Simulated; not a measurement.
Relaxed-ion elastic tensor of B6P in space group R-3m (No. 166; B on 18h, B on 18h, P on 6c) in GPa (Voigt order), PBEsol (plane waves, PAW); density 2.62 g/cm³, 8.66 Å³ per atom.

```
 476  95.5  77.3  -6.2   0.0   0.0
95.5   476  77.3   6.2   0.0   0.0
77.3  77.3   404   0.0   0.0   0.0
-6.2   6.2   0.0   197   0.0   0.0
 0.0   0.0   0.0   0.0   197  -6.2
 0.0   0.0   0.0   0.0  -6.2   190
```

Task: Is the crystal mechanically stable?

Result: Yes: the smallest eigenvalue of C is 186 GPa.

Task: Work out the Voigt, Reuss and Hill averages.

Result: K_V = 206, K_R = 204, K_H = 205; G_V = 190, G_R = 190, G_H = 190 GPa.

Task: Give Young's modulus, Poisson's ratio, Pugh's ratio and the universal anisotropy index.

Result: E = 9KG/(3K + G) = 436 GPa; ν = 0.15; K/G = 1.08 (brittle by the Pugh limit of 1.75); A_U = 5G_V/G_R + K_V/K_R − 6 = 0.03.

Task: Estimate the sound speeds and the Debye temperature.

Result: v_l = √((K + 4G/3)/ρ) = 13200 m/s, v_t = √(G/ρ) = 8510 m/s, mean 9340 m/s; Θ = (h/k)(3n/4πV)^(1/3) v_m = 1350 K.

Task: Solve the Christoffel equation for the three sound speeds along x, y, z.

Result: Eigenvalues of C_ijkl n_j n_l equal ρv². In km/s, slowest first: x 8.43, 8.74, 13.46; y 8.51, 8.66, 13.46; z 8.66, 8.66, 12.40.

Task: How much does each axis shrink under pressure?

Result: Linear compressibilities β_i = Σ_j S_ij (j = 1 to 3): x 1.5, y 1.5, z 1.9 per TPa.

The workflow started from a Materials Project entry (that database holds measured and hypothetical structures alike); the Crystallography Open Database copy checked does not list it. Its standing as an ambient phase is unchecked. Symmetry was held in the PBEsol relaxation; phonons on a q-mesh show no instability.

Potentials: the earlier of the program's two PAW sets. The files were generated under PBE; for other functionals the program regenerates the frozen cores, and for LDA and PBEsol the local potential too.
